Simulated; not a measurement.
Monolayer B₂C (buckled pentagonal (penta-graphene)-type, P-42_1m in the vacuum cell, 6 atoms) under equal strain ε along x and y, atoms relaxed, the unnamed program at the PBE level (PAW). Strained cells keep the 6 atoms and the symmetry, so the layer's own buckling height adjusts to strain, but rippling over longer distances is not allowed; words on stability below refer to the unstrained layer.

| ε (%) | tension xx (N/m) |
|---|---|
| -4 | ? |
| -2 | -3.75 |
| 0 | 0.00 |
| 2 | 3.25 |
| 4 | 6.05 |

Fit the shown tensions and predict the withheld one.

A parabola gives σ = -0.01 + 175.1ε + (-594)ε² N/m, whose slope estimates C11 + C12. At ε = -0.04 that is -7.96 N/m. The run itself gave -8.04 N/m.

The layer was typed in or built on a layer type; whether it exists free-standing was not checked. The PBE relaxation kept the symmetry of its start; its stability against distortions is not shown here.

Potentials: the later of the program's two PAW sets.
